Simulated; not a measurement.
## SrPrI: balancing the decomposition

These are results of DFT PBE, scalar-relativistic, plane waves, PAW, and for the lanthanide a 4f-in-core norm-conserving potential, not measurements. The cells use cutoffs of 420 to 660 eV and Γ-centred k meshes spaced at most about 0.3 Å⁻¹ (about 0.25 or finer for metals, 2π included). No spin polarisation.

Formation energies are uncorrected and refer to the elements' standard structures at the same level.

Temperature and zero-point effects are left out. Spin–orbit coupling, which can matter for I, is left out. The reference form of I is held partly by dispersion forces, which this level lacks.

A trial structure of SrPrI (reached from: CaCuSb type (P6_3/mmc); relaxed: space group P6_3/mmc (No. 194), a = 6.173 Å, c = 6.820 Å) has a formation energy of -0.269 eV/atom. At its composition the lowest mixture among the elements and 4 reference phases computed alike (others may be missing) consists of these:

```csv
phase,source,ΔE_f (eV/atom)
Sr (solid),element,0.000
Pr (solid),element,0.000
SrI2 (Pnma),COD,-1.718
```

**Question.** Write the balanced decomposition and find its energy per atom, per formula unit and per mole of formula units.

**Answer.** Balancing Sr, Pr and I gives 2 SrPrI → Sr + 2 Pr + SrI2. The left side holds 6 atoms, and the products take 1/6 (Sr), 2/6 (Pr) and 3/6 (SrI2) of them. The mixture therefore lies at 1/6 × (0.000) + 2/6 × (0.000) + 3/6 × (-1.718) = -0.859 eV/atom. The reaction energy is -0.859 − (-0.269) = -0.590 eV/atom. Times 3 atoms that is -1.770 eV per SrPrI, and times 96.485 it is -171 kJ per mole of SrPrI. Decomposition is downhill, so the trial structure is unstable against this mixture.

The lanthanide is trivalent by construction, without f bands, f moments or other valences. The reference runs of the other elements, and any phases without the lanthanide, used 420 eV, which shifts energies against them by under 10 meV/atom. The lanthanide's reference is the lowest of its hcp, dhcp and fcc cells.
